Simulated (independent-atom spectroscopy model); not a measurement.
X-ray reflectivity of W / HfN / SiO₂

Model calculation of the specular X-ray reflectivity by Parratt recursion with Névot-Croce roughness and Henke factors; no beam divergence or background; θ is the grazing angle of incidence, not 2θ. Photon energy 17479.3 eV; layers from the top.

```tsv
layer	density (g/cm³)	thickness (nm)	roughness of its top (nm)
W	18.4	35.6	0.31
HfN	12.83	39.7	0.62
SiO₂	2.2	substrate	0.49
```

```csv
θ (°),log₁₀ R
0.06,-0.02
0.07,-0.02
0.08,-0.03
0.09,-0.03
0.1,-0.03
0.11,-0.04
0.12,-0.04
0.13,-0.05
0.14,-0.05
0.15,-0.06
0.16,-0.06
0.17,-0.07
0.18,-0.08
0.19,-0.09
0.2,-0.10
0.21,-0.11
0.22,-0.13
0.23,-0.16
0.24,-0.20
0.25,-0.29
0.26,-0.44
0.27,-0.61
0.28,-0.79
0.29,-0.88
0.3,-1.03
0.31,-1.16
0.32,-1.22
0.33,-1.25
0.34,-1.50
0.35,-1.47
0.36,-1.53
0.37,-1.54
0.38,-1.83
0.39,-1.73
0.4,-1.82
0.41,-1.74
0.42,-2.02
0.43,-2.03
0.44,-2.03
0.45,-2.02
0.46,-2.03
0.47,-2.38
0.48,-2.20
0.49,-2.33
0.5,-2.18
0.51,-2.33
0.52,-2.57
0.53,-2.42
0.54,-2.57
0.55,-2.35
```

The reflectivity stays below one half from 0.26° on. Away from its ends the grid shows 7 minima deeper than 0.02 in log₁₀ R, and log₁₀ R is -2.4 at 0.55°. Above the critical angle this step would barely resolve the fastest fringes.
